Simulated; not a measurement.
Data:

LiNbO3:
```cif
data_Li6Nb6O18
_chemical_formula_sum 'Li6 Nb6 O18'
_space_group_name_H-M_alt 'R-3c :H'
_space_group_IT_number 167
_space_group_name_Hall '-R 3 2"c'
_cell_length_a 5.18255
_cell_length_b 5.18255
_cell_length_c 13.64812
_cell_angle_alpha 90.000
_cell_angle_beta 90.000
_cell_angle_gamma 120.000
loop_
_atom_site_label
_atom_site_type_symbol
_atom_site_symmetry_multiplicity
_atom_site_Wyckoff_symbol
_atom_site_fract_x
_atom_site_fract_y
_atom_site_fract_z
_atom_site_occupancy
Li1 Li 6 a 0.00000 0.00000 0.25000 1
Nb1 Nb 6 b 0.00000 0.00000 0.00000 1
O1 O 18 e 0.37958 0.37958 0.25000 1
```
(The calculation used a cell of 10 atoms; values per cell refer to that cell.)

This is the PBEsol-relaxed structure.

Problem. All from DFT-PBEsol with PAW potentials, unless another level is named. Estimate the electronic dielectric constant ε∞ (DFPT).

Solution. 6.14 (xx = yy), 6.85 (zz).

Problem. Next, the Born charges (a third of the trace)?

Solution. Li +1.13, Nb +8.62, O -3.25 e.

The workflow started from a Materials Project entry (that database holds measured and hypothetical structures alike); the Crystallography Open Database files this formula in space group No. 167, but the cells were not matched. It is not the phase usual at ambient conditions (space group No. 161). The PBEsol relaxation kept the symmetry of its start; its stability against distortions is not shown here. The run is not spin-polarised. Scalar-relativistic: spin–orbit coupling is off unless named, which matters more the heavier the elements.

Potentials: the earlier of the program's two PAW sets. The files were generated under PBE; for other functionals the program regenerates the frozen cores, and for LDA and PBEsol the local potential too.
